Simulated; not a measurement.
An input for a plane-wave PAW code:

```yaml
crystal:
  lattice:
    - [0.0, 5.883998975, 5.883998975]
    - [2.9419994875, 0.0, 2.9419994875]
    - [2.9419994875, 2.9419994875, 0.0]
  atoms:
    - { symbol: Ac, position: [0.25, 0.5, 0.5] }
    - { symbol: B, position: [0.0, 0.0, 0.0] }
    - { symbol: Ac, position: [0.75, 0.5, 0.5] }
    - { symbol: B, position: [0.5, 0.0, 0.0] }
basis:
  ecutwfc: 600
  ecutrho_ratio: 5
kpoints:
  mp_grid: { grid: [7, 7, 7] }
hamiltonian:
  xc: pbe
scf:
  occupations: { method: gaussian, width: 0.05 }
output:
  forces: true
  stress: true
  eigenvalues: true
```

This is a trial structure made by placing the elements on a prototype's sites, so it needn't be the stable form.

What the program printed, in part:

```
Pseudopotentials: kind: paw
Pseudopotential: Ac, paw, valence charge 21, recommended cutoff 590 eV (normal), Ac.paw
Pseudopotential: B, paw, valence charge 3, recommended cutoff 420 eV (normal), B.paw
Crystal: 4 atoms, lattice volume = 101.856 Å³
Basis set: ecut = 600 eV, 3381 PW (Γ), exchange–correlation on 150×80×80 points (8 copies of the dense FFT grid, shifted against one another)
Bands: 29, of which v1, the nominal top of the filled ones, is band 24 counted from 1 (23 counted from 0)
Symmetry: 24 space group operations
Space group: Fm-3m (ITA 225), of the structure as read, at distance tolerance 4.7e-5 Å
k-points: 44 of 343
Initial density: superposition of atomic densities (chi_scale 0.1, normalization cell, long waves kept (reshape's long-wave potential 0.00 eV rms))
Initial wavefunctions: pseudopotential atomic-orbital guess
Functional: x = pbe(κ = 0.804, μ = 0.21951), c = pbe(β = 0.06672)
```

```
SCF iter   1: F=—  HF=-32378.843676 eV  |F-HF|=—  |Δ(HF+E_count)|=         —  Δρ=3.37e-2  dr2=2.39e0
SCF iter   2: F=—  HF=-32378.402138 eV  |F-HF|=—  |Δ(HF+E_count)|=   4.42e-1  Δρ=1.68e-2  dr2=5.89e-1
SCF iter   3: F=—  HF=-32378.298904 eV  |F-HF|=—  |Δ(HF+E_count)|=   1.03e-1  Δρ=3.70e-3  dr2=1.43e-2
SCF iter   4: F=—  HF=-32378.301948 eV  |F-HF|=—  |Δ(HF+E_count)|=   3.04e-3  Δρ=6.66e-4  dr2=6.16e-4
SCF iter   5: F=—  HF=-32378.302200 eV  |F-HF|=—  |Δ(HF+E_count)|=   2.51e-4  Δρ=1.97e-4  dr2=3.97e-5
SCF iter   6: F=—  HF=-32378.302140 eV  |F-HF|=—  |Δ(HF+E_count)|=   6.00e-5  Δρ=5.15e-5  dr2=2.21e-6
SCF iter   7: F=-32378.302140 eV  HF=-32378.302140 eV  |F-HF|=1.23e-8  |Δ(HF+E_count)|=   3.53e-7  Δρ=9.41e-6  dr2=4.84e-8
```

```
SCF 1 converged in 7 iterations: F = -32378.302140 eV  dr2 = 4.84e-8
SCF converged after 7 iterations
Free energy (F): -32378.302140 eV
E sigma→0 (E₀):  -32378.291381 eV
Entropy (-TS):   -0.021518 eV (-5.380 meV/atom)
Fermi energy:    11.667568 eV
--- Per-component energies (eV) ---
  E_band       = -1242.341649
  E_kinetic    = 876.135922
  E_local      = -6794.647030  (includes V_loc(G=0)·N_el)
  E_nonlocal   = 1289.272684
  E_hartree    = 2390.749017
  E_xc         = -1295.604471
  E_vxc        = -515.417732  (∫ρ·V_xc dr)
  E_paw        = -23459.017657  (= ΣΔE_a)
  E_vpaw       = -879.188825  (= ΣTr[D̂ρ^β])
  E_aug_tail   = 0.001372  (compensation charges beyond the density's cutoff)
  E_ewald      = -5385.170459
  E_smearing   = -0.021518  (= −TS)
--- Forces (eV/Å), atoms counted from 1 ---
  atom   1  Ac     0.00000000     0.00000000     0.00000000
  atom   2  B      0.00000000     0.00000000     0.00000000
  atom   3  Ac     0.00000000     0.00000000     0.00000000
  atom   4  B      0.00000000     0.00000000     0.00000000
--- Stress (GPa, compression-positive) ---
       -0.280160      -0.018339      -0.018339
       -0.018339      -0.280160       0.018339
       -0.018339       0.018339      -0.280160
  P = ⅓ Tr σ = -0.2802 GPa (-2.802 kbar)
```

In short (PBE): pressure -0.3 GPa, gap on the mesh zero (metallic).

It took about 8 core-seconds on a shared host.

Absolute energies hang on the potentials; compare differences alone.

No spin–orbit coupling, a notable omission for heavy elements. The k-mesh is coarse, so small energy differences aren't converged.
